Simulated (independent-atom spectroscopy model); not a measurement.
X-ray reflectivity of InSb / La / MgO

Simulated: specular X-ray reflectivity by Parratt recursion with Névot-Croce roughness and Henke factors; no beam divergence or background; θ is the grazing angle of incidence, not 2θ. Photon energy 6930.3 eV; layers from the top.

```
layer  density (g/cm³)  thickness (nm)  roughness of its top (nm)
 InSb             5.45            14.9                       0.32
   La             5.92            2.09                        0.7
  MgO             3.58       substrate                        0.3
```

```csv
θ (°),log₁₀ R
0.1,-0.03
0.15,-0.05
0.2,-0.08
0.25,-0.11
0.3,-0.18
0.35,-0.36
0.4,-0.70
0.45,-1.29
0.5,-1.68
0.55,-1.62
0.6,-1.70
0.65,-2.01
0.7,-2.47
0.75,-2.63
0.8,-2.45
0.85,-2.41
0.9,-2.57
0.95,-2.92
1,-3.30
1.05,-3.20
1.1,-3.02
1.15,-3.01
1.2,-3.19
1.25,-3.53
1.3,-3.81
1.35,-3.65
1.4,-3.50
1.45,-3.50
1.5,-3.68
1.55,-4.00
1.6,-4.19
1.65,-4.03
1.7,-3.90
1.75,-3.93
1.8,-4.12
1.85,-4.42
1.9,-4.53
1.95,-4.36
2,-4.25
2.05,-4.29
2.1,-4.50
2.15,-4.80
2.2,-4.85
2.25,-4.66
2.3,-4.56
2.35,-4.62
2.4,-4.84
2.45,-5.15
2.5,-5.18
2.55,-4.96
2.6,-4.86
2.65,-4.92
2.7,-5.15
2.75,-5.48
2.8,-5.49
2.85,-5.26
2.9,-5.15
2.95,-5.21
3,-5.45
3.05,-5.78
```

The reflectivity stays below one half from 0.35° on. Away from its ends the grid shows 9 minima deeper than 0.02 in log₁₀ R, and log₁₀ R is -5.8 at 3.05°.
